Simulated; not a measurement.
Level of theory: DFT, PBEsol, scalar-relativistic, no spin polarisation; plane waves to 600 eV with PAW datasets, 8×8×8 k-mesh, Gaussian smearing of 0.05 eV. The datasets are the program's generated set soft_2.

The calculation on XIn, where X is one element, gave:

```
Space group                                           : Pm-3m (No. 221)
Conventional cell                                     : a = 4.281 Å, b = 4.281 Å, c = 4.281 Å, α = 90.00°, β = 90.00°, γ = 90.00°
Volume                                                : 39.23 Å³/atom
Band gap                                              : zero (metallic)
Density of states at the Fermi level                  : 0.92 states/(eV·atom)
Formation energy from the elements (0 K, uncorrected) : -0.30 eV/atom
Bulk modulus (Birch–Murnaghan)                        : 23 GPa
Pressure derivative B0′                               : 5.6
```

Sites: X on 1a, In on 1b.

Which element is X?
A. Ra
B. Fr
C. Th
D. Ac

A. X is Ra, so the compound is RaIn.

The start was a prototype's sites filled with these elements, not a measured cell.

Spin–orbit coupling, which matters for such heavy elements, is left out.

Time and hardware: 5 of the runs behind this (PBEsol single point; inputs of 2 atoms) took 3 to 8.7 s of wall time each (median 3.3 s), on 4 threads (processor not recorded). The program was a development build.
